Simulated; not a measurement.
CeS:
```yaml
crystal:
  lattice:
    - [0.00000, 2.80089, 2.80089]
    - [2.80089, 0.00000, 2.80089]
    - [2.80089, 2.80089, 0.00000]
  atoms:
    - { symbol: Ce, position: [0.00000, 0.00000, 0.00000] }
    - { symbol: S, position: [0.50000, 0.50000, 0.50000] }
```

Relaxed with plane-wave PAW PBEsol. Indices refer to the conventional cell of Fm-3m, a = b = c = 5.602 Å, α = β = γ = 90.00°.

Q: Simulate the powder diffraction pattern (Cu Kα, λ = 1.54184 Å; lines above 1 %) up to 2θ = 90°.

A: Simulated powder pattern, Cu Kα, λ = 1.54184 Å (kinematic, ideal powder, no thermal factors, no anomalous dispersion; the 30 strongest lines at most, above 1 %, up to 2θ = 90°):

```csv
2θ (°),d (Å),I/Imax (%),hkl
27.58,3.234,70,(111)
31.95,2.801,100,(200)
45.82,1.981,71,(220)
54.31,1.689,34,(311)
56.94,1.617,24,(222)
66.80,1.400,11,(400)
73.72,1.285,14,(331)
75.97,1.253,32,(420)
84.78,1.143,24,(422)
```

The workflow started from an entry of the Crystallography Open Database (COD). Its standing as an ambient phase is unchecked. The PBEsol relaxation kept the symmetry of its start; its stability against distortions is not shown here. The workflow began spin-polarised and lost its moments. The cell came out too small: the measured one filed in COD has a = 5.778 Å, so measured lines lie at lower angles than those listed. The cell computed holds one magnetic atom, so no antiferromagnetic order was within reach. The 4f shell is in the valence. No Hubbard U is applied. Scalar-relativistic: spin–orbit coupling is off unless named, which matters more the heavier the elements.

Potentials: the later of the program's two PAW sets.
